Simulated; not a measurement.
**SiGe (P6_3mc), clamped-ion strain scan**

Computed with an electronic-structure code, DFT r2SCAN, scalar-relativistic, plane waves, PAW. The runs took a 500 eV cutoff, a Γ-centred 12×12×4 mesh and Gaussian smearing (0.05 eV). No spin polarisation. Energies are free energies at this smearing, counted from the undisturbed cell; pressure is positive in compression.

Zero of the scan (as given, not relaxed at this level; it stands at 0.0 GPa, and it needn't be the usual structure):

```
Si Ge
1.0
     3.90445    0.00000    0.00000
    -1.95223    3.38135    0.00000
     0.00000    0.00000    6.45078
Si Ge
2 2
Direct
  0.66667 0.33333 0.87461
  0.33333 0.66667 0.37461
  0.66667 0.33333 0.50039
  0.33333 0.66667 0.00039
```

The cell is strained by ε times the Voigt pattern (0, 0, 0, 0, 1, 0) (xx, yy, zz, yz, xz, xy; engineering shear) with fractional coordinates fixed.

```
      ε  ΔE (meV/atom) stress summed along the pattern (GPa, tension positive) pressure (GPa) gap on the mesh (eV)
-0.0400            6.5                                                    -2.46             0.1                  0.61
-0.0200            1.6                                                    -1.23             0.0                  0.65
 0.0000            0.0                                                     0.00             0.0                  0.66
 0.0050            0.1                                                     0.31             0.0                  0.66
 0.0100            0.4                                                     0.62             0.0                  0.66
 0.0150            0.9                                                     0.92             0.0                  0.65
 0.0250            2.6                                                     1.54             0.1                  0.64
 0.0300            3.7                                                     1.84             0.1                  0.63
 0.0350            5.0                                                     2.15             0.1                  0.62
```

By symmetry 0.0400 repeats -0.0400, -0.0300 repeats 0.0300, 0.0200 repeats -0.0200, -0.0100 repeats 0.0100 in energy, with the opposite slope along the path.

Time and hardware: 9 of the runs behind this (r2SCAN single point; inputs of 4 atoms) needed 19 to 28 s of wall time each (median 26 s), on 1 to 2 threads of Intel Xeon 6975P-C (Granite Rapids) or Intel Xeon at 2.5 GHz (Skylake/Cascade Lake). Launch command of the longest: `dft run input.yaml --threads 1 --pin off --max-ram 2560MiB --backend cpu --events-out ev --progress --plain --runs-dir out`. The hosts were shared, so the times are rough. The program was a development build.
